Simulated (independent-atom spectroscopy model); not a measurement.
Simulated ion backscattering from a thin film (Rutherford cross sections with L'Ecuyer screening, mean atomic weights, no energy loss or resonances); ideal resolution, and atoms about as light as the ion give no peak. Conditions: 2 MeV ⁴He ions, scattering angle 150°.

Question: Which composition gives this spectrum?

```
energy (keV)  relative intensity
         900                12.1
        1075                 6.6
        1794               100.0
```

In this model the signal per atom, relative to the largest, is 0.0241 for the peak at 900, 0.0442 for the peak at 1075, 1.00 for the peak at 1794.

A. Ba₂Mg₅F₁₂
B. BaMgF₄
C. Ba₂Mg₃F₁₀
D. Ba₂Mg₅F₂₀

Answer: C. Assignments: 900 F, 1075 Mg, 1794 Ba. Intensity over signal per atom gives F 12.1/0.0241 ≈ 500, Mg 6.6/0.0442 ≈ 150, Ba 100.0/1.00 ≈ 100, in the ratio 10 : 3 : 2.
